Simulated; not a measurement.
Level of theory: DFT, PBEsol, scalar-relativistic, collinear spin; plane waves to 420 eV with PAW datasets, 8×8×10 k-mesh, Gaussian smearing of 0.05 eV; PAW files: the program's generated set soft_2.

A compound XMnSi has these computed properties.

* Space group: P-6m2 (No. 187)
* Conventional cell: a = 4.169 Å, b = 4.169 Å, c = 3.365 Å, α = 90.00°, β = 90.00°, γ = 120.00°
* Volume: 16.89 Å³/atom
* Band gap: zero (metallic)
* Density of states at the Fermi level: 1.6 states/(eV·atom)
* Magnetic state: ferromagnetic (the only order tried)
* Site spin moments: X -0.10; Mn 1.08 μB
* Spin moment of the cell: 0.99 μB
* f electrons (orthogonalised atomic orbitals): X 1.73
* Formation energy from the elements (0 K, uncorrected): -0.36 eV/atom

Sites: X on 1a, Mn on 1f, Si on 1d.

Task: Which element is X?
A. Ra
B. Pa
C. Ac
D. Fr

Result: B. X is Pa, so the compound is PaMnSi.

The cell came from substitution into a structure type; whether the compound takes it is for experiment to say.

For elements this heavy, spin–orbit coupling would shift levels and gaps; it isn't included here. The run wasn't fully tested for a lower electronic state. Site moments are of spin, integrated over atomic spheres.

Timing: a run of the calculation behind this (3 atoms in its input, 2 SCF iterations) took 27 s on 4 threads of Arm Neoverse V1, with a peak memory of 0.61 GiB. The command was `dft run input.yaml --threads 4 --pin off --max-ram 4096MiB --backend cpu --events-out ev --progress --plain --runs-dir out`. The host was shared with other jobs. The program was a development build.
